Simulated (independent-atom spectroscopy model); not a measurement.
**Ion backscattering of Sr₃SmFe₂O₈**

Material: Sr₃SmFe₂O₈, density 5.716 g/cm³ (from a DFT-relaxed cell). Calculated for a thin film: kinematic factor at the mean atomic weight, Rutherford cross section in the laboratory frame with L'Ecuyer screening, area = atoms × cross section. Energy loss, isotope splitting and nuclear resonances are left out, resolution is ideal, and atoms about as light as the ion give no peak.

Conditions: 2 MeV ⁴He ions, scattering angle 150°.

```tsv
energy (keV)	assignment	relative intensity	kinematic factor	cross section (b/sr)
770	O	10.7	0.3848	0.0850
1530	Fe	31.1	0.7649	0.993
1686	Sr	100.0	0.8431	2.13
1811	Sm	88.4	0.9054	5.64
```

**Question.** How do the shares of the listed intensity compare with the atomic fractions?

**Answer.** Sr: 43.4 % of the intensity, 21.4 % of the atoms; Sm: 38.4 % of the intensity, 7.1 % of the atoms; Fe: 13.5 % of the intensity, 14.3 % of the atoms; O: 4.6 % of the intensity, 57.1 % of the atoms. The Rutherford cross section grows roughly as Z².
